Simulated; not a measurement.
FeCo (CsCl type)

```xyz
2
Lattice="2.8451 0.0000 0.0000 0.0000 2.8451 0.0000 0.0000 0.0000 2.8451" Properties=species:S:1:pos:R:3 pbc="T T T"
Fe     0.0000     0.0000     0.0000
Co     1.4225     1.4225     1.4225
```

In each cell atom 2 (Co, nearest neighbour Fe at 2.464 Å; its periodic images, 2.8 Å or more away, move with it) moves by s·(0.000, 0.000, 1.000) (along Cartesian z), the rest being held.

Calculation: PBE (plane waves to 420 eV, PAW, scalar-relativistic). k mesh 13×13×13 (Γ-centred), Fermi-Dirac smearing 0.05 eV. With partly filled bands, energies and forces of such displacements shift with the k mesh and the smearing. F∥ is the force on the atom along that direction. FeCo was relaxed with its symmetry unable to fall. Relaxed FeCo ends ferromagnetic. Other magnetic orders were not checked, so this need not be the ground state.

```json
[
 {"s (Å)": "-0.250", "F∥ (eV/Å)": "1.718"},
 {"s (Å)": "-0.200", "F∥ (eV/Å)": "1.346"},
 {"s (Å)": "-0.150", "F∥ (eV/Å)": "0.994"},
 {"s (Å)": "-0.100", "F∥ (eV/Å)": "0.649"},
 {"s (Å)": "-0.050", "F∥ (eV/Å)": "0.317"},
 {"s (Å)": "0.000", "F∥ (eV/Å)": "0.000"},
 {"s (Å)": "0.050", "F∥ (eV/Å)": "-0.317"},
 {"s (Å)": "0.100", "F∥ (eV/Å)": "-0.649"},
 {"s (Å)": "0.150", "F∥ (eV/Å)": "-0.994"},
 {"s (Å)": "0.200", "F∥ (eV/Å)": "-1.346"},
 {"s (Å)": "0.250", "F∥ (eV/Å)": "-1.718"}
]
```

Task: What is the force constant k = d²E/ds² of this move at s = 0?

Result: 6.28 eV/Å². The forces along the line at the two nearest points give (0.317 − (-0.317)) / (2·0.050) = 6.34 eV/Å²; the next pair corrects for the finite step.

Task: With two atoms in the cell this is the zone-centre optical mode. What wavenumber follows?

Result: 244 cm⁻¹. Reduced mass μ = 28.67 u; ν̃ = 521.5·√(k/μ) with k = 6.28 eV/Å².

(For displaced atoms, the force is minus the slope of the energy, and its curvature is a force constant, which sets phonon frequencies.)
